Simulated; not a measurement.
**Mg3B and its competing phases**

These are results of an electronic-structure code, DFT PBE, scalar-relativistic, plane waves, PAW, not measurements. Settings: cutoff 420 eV, Γ-centred meshes spaced at most about 0.3 Å⁻¹, and about 0.25 Å⁻¹ or finer for metals (2π included), Gaussian smearing. No spin polarisation.

Formation energies are uncorrected and refer to the elements' standard structures at the same level.

These are static total energies at zero pressure.

The competitors are the elements and 3 reference phases of this chemical system (from databases or known types: MgB2, MgB4, MgB7), relaxed at the same level; other known phases may be missing.

The candidate was reached from: random cell.

Space group P4/mmm (No. 123). a = 3.013 Å, b = 3.013 Å, c = 9.269 Å, α = 90.00°, β = 90.00°, γ = 90.00°
| atom | site | symmetry | x | y | z |
| --- | --- | --- | --- | --- | --- |
| Mg | 2h | 4mm | 0.5000 | 0.5000 | 0.7453 |
| Mg | 1a | 4/mmm | 0.0000 | 0.0000 | 0.0000 |
| B | 1d | 4/mmm | 0.5000 | 0.5000 | 0.5000 |

**Question.** Is it stable, and against what?

**Answer.** Not stable. Its formation energy is 0.915 eV/atom. The lowest competing mixture at this composition is this:

```csv
phase,space group,source,share of atoms,ΔE_f (eV/atom)
Mg,-,element,0.6250,-0.0019
MgB2,P6/mmm (No. 191),Materials Project,0.3750,-0.131
```

The lowest database cell of Mg (-0.0019) lies slightly below the reference, hence the non-zero entry.

The mixture lies at -0.050 eV/atom, and the candidate lies 0.97 eV/atom above it. The candidate matches no cell in the subsets of the Crystallography Open Database and the Materials Project at hand. A phase this far over the hull is unlikely to be made.
